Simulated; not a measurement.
**Computed properties of BN**

BN:
```cif
data_BN
_chemical_formula_sum 'B1 N1'
_space_group_name_H-M_alt 'P 1'
_space_group_IT_number 1
_cell_length_a 2.30042
_cell_length_b 2.30042
_cell_length_c 2.30042
_cell_angle_alpha 90.000
_cell_angle_beta 90.000
_cell_angle_gamma 90.000
loop_
_space_group_symop_operation_xyz
  'x, y, z'
loop_
_atom_site_label
_atom_site_type_symbol
_atom_site_fract_x
_atom_site_fract_y
_atom_site_fract_z
_atom_site_occupancy
B1 B 0.00000 0.00000 0.00000 1
N1 N 0.50000 0.50000 0.50000 1
```

Space group Pm-3m (No. 221), CsCl type; conventional cell a = 2.3004 Å, b = 2.3004 Å, c = 2.3004 Å, α = 90.00°, β = 90.00°, γ = 90.00°.

Method: plane-wave PAW PBEsol. Structure relaxed to zero pressure with the same functional. Other levels are named where they apply.

### Cell and energy

```json
{
 "volume_per_atom": "6.09 Å³",
 "density": "3.39 g/cm³",
 "Formation energy from the elements (no fitted shifts)": "2.33 eV/atom"
}
```

### Electronic structure

```json
{
 "electronic_character": "metallic (no gap)",
 "Density of states at the Fermi level": "0.36 states/eV per atom (mean over ±0.08 eV)"
}
```

### Mechanics

```json
{
 "Bulk modulus (Birch–Murnaghan fit)": "267 GPa",
 "Pressure derivative B′": "4.1",
 "Elastic constants (relaxed ions, GPa)": "C11 = 436, C12 = 180, C44 = -166",
 "mechanical_stability": "unstable (C has a negative eigenvalue)"
}
```

### Phonons

```json
{
 "zone_centre_stability": "unstable, softest mode 774i cm⁻¹"
}
```

The start of the workflow was typed in or built on a structure type; neither database checked (COD, Materials Project) lists it. It is not the phase usual at ambient conditions (space group No. 186, 194, 216). The cell was relaxed with PBEsol under the symmetry of its start. The volume moved by 29 % from the start of the relaxation. Its formation energy is positive at this level, so the cell may be metastable or incomplete. As this level gives no gap, shear constants depend on the k-mesh and smearing (Fermi–Dirac, 0.1 eV here). As this level gives no gap, phonon frequencies hold no LO–TO term and depend on the k-mesh and smearing (Fermi–Dirac, 0.1 eV here). The references are the lowest solids computed at this level, not always the standard phases (solids in place of the gases).

Potentials: the later of the program's two PAW sets.
